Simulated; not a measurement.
EuSnP:
```yaml
crystal:
  lattice:
    - [4.18137, 0.00000, 0.00000]
    - [0.00000, 4.18137, 0.00000]
    - [0.00000, 0.00000, 8.57798]
  atoms:
    - { symbol: P, position: [0.50000, 0.00000, 0.15992], spin: -0.1 }
    - { symbol: P, position: [0.00000, 0.50000, 0.84008], spin: -0.1 }
    - { symbol: Eu, position: [0.50000, 0.00000, 0.82968], spin: 6.9 }
    - { symbol: Eu, position: [0.00000, 0.50000, 0.17032], spin: 6.9 }
    - { symbol: Sn, position: [0.50000, 0.00000, 0.44998] }
    - { symbol: Sn, position: [0.00000, 0.50000, 0.55002] }
```

Relaxed with PBEsol. Special points in fractions of this cell's reciprocal vectors: Γ (0.000, 0.000, 0.000); X (0.000, 0.500, 0.000); M (0.500, 0.500, 0.000); Z (0.000, 0.000, 0.500); R (0.000, 0.500, 0.500); A (0.500, 0.500, 0.500).

Question: List the band energies nearest the Fermi level at these points for plane-wave PAW PBEsol.

Answer: In eV from the Fermi level; about four levels below and three above (degenerate sets whole), none deeper than 8.9 eV; points with the same levels are listed once.

```tsv
k	below	above
Γ ↑	-0.29 -0.28 -0.28 -0.19	0.22 0.22 0.40 0.40
X ↑	-0.25 -0.25 -0.24 -0.24	1.18 1.18 1.37 1.37
M ↑	-0.26 -0.26 -0.23 -0.23	1.87 1.87 2.40 2.40
Z ↑	-0.20 -0.20 -0.11 -0.03	0.05 0.19 0.19
R ↑	-0.26 -0.26 -0.24 -0.24	1.25 1.25 1.51 1.51
A ↑	-0.18 -0.18 -0.12 -0.12	0.15 0.15 1.53 1.53
Γ ↓	-0.77 -0.77 -0.56 -0.56	0.28 1.35 2.34
X ↓	-2.56 -2.56 -2.19 -2.19	1.18 1.18 1.37 1.37
M ↓	-1.97 -1.97 -1.68 -1.68	2.14 2.14 2.28 2.28
Z ↓	-1.91 -1.91 -1.17 -1.08 -1.08	0.12 0.12 0.26
R ↓	-2.98 -2.98 -2.22 -2.22	1.40 1.40 1.46 1.46
A ↓	-1.95 -1.95 -0.83 -0.83	0.21 0.21 1.90 1.90
```

Space group P4/nmm. The workflow started from an entry of the Crystallography Open Database (COD). Its standing as an ambient phase is unchecked. The cell was relaxed with PBEsol under the symmetry of its start; its stability against distortions is not shown here. Spin order of the final state: ferromagnetic, chosen from 2 collinear starts compared on coarse meshes (ties went to the first, and starts can fall back to one state), not a proven ground state. The 4f shell is in the valence, and the state reached may lie above the lowest one. No Hubbard U is applied. Spin–orbit coupling is left out wherever it is not named.

Potentials: the later of the program's two PAW sets.
